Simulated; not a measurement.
Question: Each is relaxed and computed with PBEsol in a plane-wave PAW code. Which alone has an imaginary phonon mode on a q-mesh?
(A) GaSb, zinc blende
(B) BaGaHO2, P4/mmm (Ba on 1d, Ga on 1a, O on 2f, H on 1b)
(C) MgO, P6_3/mmc (Mg on 2c, O on 2d)
(D) Al3GaN4, P3m1 (Pearson symbol hP8)

Answer: B, BaGaHO2, P4/mmm (Ba on 1d, Ga on 1a, O on 2f, H on 1b). BaGaHO2: gap 0.35 eV (indirect), lowest mode -47 cm⁻¹; Al3GaN4: gap 3.28 eV (direct), lowest mode 0 cm⁻¹; MgO: gap 3.28 eV (direct), lowest mode 0 cm⁻¹; GaSb: no gap under PBEsol (in reality a semiconductor), lowest mode 0 cm⁻¹. Typed or built starts, not in the databases checked: BaGaHO2, P4/mmm (Ba on 1d, Ga on 1a, O on 2f, H on 1b); Al3GaN4, P3m1 (Pearson symbol hP8). Not the usual ambient phase: MgO, P6_3/mmc (Mg on 2c, O on 2d). All cells were relaxed under the symmetry of their starts (and spin orders); stability against distortions was tested only by phonons on coarse q-meshes (3×3×3 for BaGaHO2, 4×4×1 for Al3GaN4, 3×3×2 for MgO, 4×4×4 for GaSb). Spin–orbit coupling is left out wherever it is not named.

Potentials: the earlier of the program's two PAW sets. The files were generated under PBE; for other functionals the program regenerates the frozen cores, and for LDA and PBEsol the local potential too.
